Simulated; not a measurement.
NbCuN2:
Space group R-3m, hexagonal axes (No. 166); a = 3.1214 Å, b = 3.1214 Å, c = 17.3001 Å, α = 90.00°, β = 90.00°, γ = 120.00°

| atom | site | symmetry | x | y | z |
|---|---|---|---|---|---|
| Nb | 3b | -3m | 0.0000 | 0.0000 | 0.5000 |
| Cu | 3a | -3m | 0.0000 | 0.0000 | 0.0000 |
| N | 6c | 3m | 0.0000 | 0.0000 | 0.1053 |
(The calculation used a cell of 4 atoms; values per cell refer to that cell.)

Relaxed at zero pressure with PBEsol (plane waves, PAW).

Question: The volume is raised by 3 % and shape and atoms relax at that volume. What pressure results, and how do the axes share the change?

Answer: -5.8 GPa; a 1.2 %, b 1.2 %, c 0.6 %; the energy rises by 7 meV/atom.

Question: The gap sampled on the k-mesh is 0.14 eV before. And after?

Answer: 0.19 eV.

Question: Give the new structure.

Answer: 
Space group R-3m, hexagonal axes (No. 166); a = b = 3.1583 Å, c = 17.4050 Å, α = β = 90.00°, γ = 120.00°

| atom | site | symmetry | x | y | z |
|---|---|---|---|---|---|
| Nb | 3b | -3m | 0.0000 | 0.0000 | 0.5000 |
| Cu | 3a | -3m | 0.0000 | 0.0000 | 0.0000 |
| N | 6c | 3m | 0.0000 | 0.0000 | 0.1057 |

The phase is kept; no other phase was compared at this pressure.

The start of the workflow was typed in or built on a structure type; neither database checked (COD, Materials Project) lists it. Whether it is the stable phase at ambient conditions was not checked. Symmetry was held in the PBEsol relaxation; of distortions, only those at the zone centre were tested. The workflow began spin-polarised and lost its moments. Spin–orbit coupling is left out wherever it is not named.

Potentials: the earlier of the program's two PAW sets. The files were generated under PBE; for other functionals the program regenerates the frozen cores, and for LDA and PBEsol the local potential too.
